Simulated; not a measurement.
NbN:
Space group P6₃/mmc (No. 194); a = b = 2.943 Å, c = 5.473 Å, α = β = 90.00°, γ = 120.00°

```tsv
atom	site	symmetry	x	y	z
Nb	2c	-6m2	0.3333	0.6667	0.2500
N	2a	-3m.	0.0000	0.0000	0.0000
```

Relaxed with LDA.

Problem. Decompose the optical modes at the zone centre into irreducible representations, and say which are infrared and Raman allowed.

Solution. Point group 6/mmm: Γ_opt = A2u + B1g + B2u + E1u + E2g + E2u. Infrared: A2u, E1u. Raman: E2g.

Problem. Assign frequencies (DFPT, plane-wave PAW LDA).

Solution. E2g 182, B1g 347, E1u 472, E2u 503, A2u 647, B2u 674 cm⁻¹.

Subscripts of B labels follow the axes of the standard setting.

Space group P6_3/mmc (NiAs type). The first step of the workflow began from a Materials Project structure, measured or hypothetical; the Crystallography Open Database files this formula in space group No. 194, but the cells were not matched. It is not the phase usual at ambient conditions (space group No. 225). The LDA relaxation kept the symmetry of its start; of distortions, only those at the zone centre were tested. No spin polarisation was allowed. As this level gives no gap, phonon frequencies hold no LO–TO term and depend on the k-mesh and smearing (Fermi–Dirac, 0.1 eV here).

Potentials: the later of the program's two PAW sets.
